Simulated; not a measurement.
The relaxed structure here is a generated cell of HgTe: the first start was made by placing the elements on the sites of a structure type, and the end was not matched to a known phase here, so it may be hypothetical. Known forms of HgTe include space group No. 216.

A relaxed structure of HgTe. Space group P2₁/m (No. 11). Method: r2SCAN (plane waves to 500 eV, PAW, scalar-relativistic).

```cif
data_Hg2Te2
_chemical_formula_sum 'Hg2 Te2'
_space_group_name_H-M_alt 'P21/m'
_space_group_IT_number 11
_space_group_name_Hall '-P 2yb'
_cell_length_a 4.76302
_cell_length_b 4.77246
_cell_length_c 5.53279
_cell_angle_alpha 90.000
_cell_angle_beta 91.309
_cell_angle_gamma 90.000
loop_
_atom_site_label
_atom_site_type_symbol
_atom_site_symmetry_multiplicity
_atom_site_Wyckoff_symbol
_atom_site_fract_x
_atom_site_fract_y
_atom_site_fract_z
_atom_site_occupancy
Hg1 Hg 2 e 0.22989 0.75000 0.49390 1
Te1 Te 2 e 0.27337 0.25000 0.18899 1
```

```yaml
volume_per_atom: 31.43 Å³
band_gap: zero (metallic)
Density of states at the Fermi level: about 0.10 states/eV/atom (0.05 eV Fermi–Dirac broadening, 10×10×9 k-mesh)
shortest_distances: Hg–Te 2.91 Å; Hg–Hg 3.24 Å
k-mesh: 10×10×9
```

Band energies at high-symmetry points (eV from the Fermi level; labels of this space group; no spin-orbit coupling), from −5 eV up to 2.7 eV:

```csv
point,energies
Γ,-4.40 -2.61 -2.51 -1.07 -0.66 0.26 0.43 0.70
Z,-4.43 -4.43 -1.99 -1.99 -1.09 -1.09 2.40 2.40
D,-0.89 -0.89 -0.43 -0.43 0.75 0.75
B,-4.45 -1.67 -1.60 -1.31 -1.02 -0.96 -0.42
A,-1.00 -0.77 -0.61 -0.31 0.44 0.91
E,-4.35 -4.35 -3.24 -3.24 -2.70 -2.70
C2,-4.81 -4.81 -1.93 -1.93 -1.31 -1.31 1.33 1.33
Y2,-4.76 -4.09 -2.13 -1.63 -1.19 -1.01 2.31 2.32
```

No spin polarisation in the result.

The run could not lose the symmetry of its start: the end is stationary, and may be a saddle point rather than a minimum.
